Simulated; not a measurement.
Input and command of a plane-wave DFT calculation:

```yaml
crystal:
  lattice:
    - [3.7272900719, 2.1519519263, 6.9205599958]
    - [-3.7272900719, 2.1519519263, 6.9205599958]
    - [0.0, -4.3039038527, 6.9205599958]
  atoms:
    - { symbol: K, position: [0.082, 0.4153, 0.7487] }
    - { symbol: K, position: [0.7487, 0.082, 0.4153] }
    - { symbol: K, position: [0.4153, 0.7487, 0.082] }
    - { symbol: K, position: [0.918, 0.5847, 0.2513] }
    - { symbol: K, position: [0.2513, 0.918, 0.5847] }
    - { symbol: K, position: [0.5847, 0.2513, 0.918] }
    - { symbol: Sb, position: [0.3333, 0.3333, 0.3333] }
    - { symbol: Sb, position: [0.6667, 0.6667, 0.6667] }
basis:
  ecutwfc: 420
kpoints:
  mp_grid: { grid: [3, 3, 3] }
hamiltonian:
  xc: pbe
scf:
  occupations: { method: gaussian, width: 0.1 }
  lower_state_search: "off"
output:
  forces: true
  stress: true
  eigenvalues: true
relax:
  adjacent_minimum: "off"
  f_tol: 0.04
  max_steps: 70
  cell: { stress_tol: 0.4 }
```

```bash
dft run input.yaml --threads 1 --pin off --max-ram 2560MiB --backend cpu --events-out ev --progress --plain --runs-dir out
```

Processor: AMD EPYC 9B45 (Zen 5), 1 thread, on a host shared with other jobs.

Task: How long does it run, and how much memory does it take?

Result: About 50 s on 1 thread of AMD EPYC 9B45 (Zen 5) (shared host), peak memory 0.66 GiB. It solves 51 bands at 6 k points (the mesh reduced by the symmetry that the task leaves, which can be less than the crystal's) with about 6927 plane waves (on the last cell), in 146 SCF iterations over 21 ionic steps.
